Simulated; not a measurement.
LiF (rock salt, space group No. 225) at seven volumes, the unnamed program at the PBE level (PAW), scaled uniformly. One row is withheld.

| V (Å³/atom) | P (GPa) | gap on the k-mesh (eV) |
|---|---|---|
| 7.657 | 7.72 | 9.69 |
| 7.909 | 4.74 | 9.38 |
| 8.161 | 2.19 | 9.10 |
| 8.414 | 0.01 | 8.83 |
| 8.666 | -1.86 | 8.58 |
| 8.919 | ? | ? |
| 9.171 | -4.84 | 8.13 |

**Question.** Fit the shown pressures and predict the withheld one.

**Answer.** P = (3/2)B₀(x^(7/2) − x^(5/2))[1 + (3/4)(B′ − 4)(x − 1)] with x = (V₀/V)^(2/3). Least squares on the six rows gives V₀ = 8.415 Å³/atom, B₀ = 67.2 GPa, B′ = 4.15. At V = 8.919, x = 0.9620 and P = -3.46 GPa. The run itself gave -3.47 GPa.

**Question.** Do the same for the gap.

**Answer.** A parabola in y = ln(V/V₀) gives E_g = 8.83 + (-8.6)y + (5)y² eV; at y = 0.0582 that is 8.35 eV. The run gave 8.35 eV.

Space group Fm-3m (rock salt). The PBE relaxation kept the symmetry of its start; phonons on a q-mesh show no instability.

Potentials: the later of the program's two PAW sets.
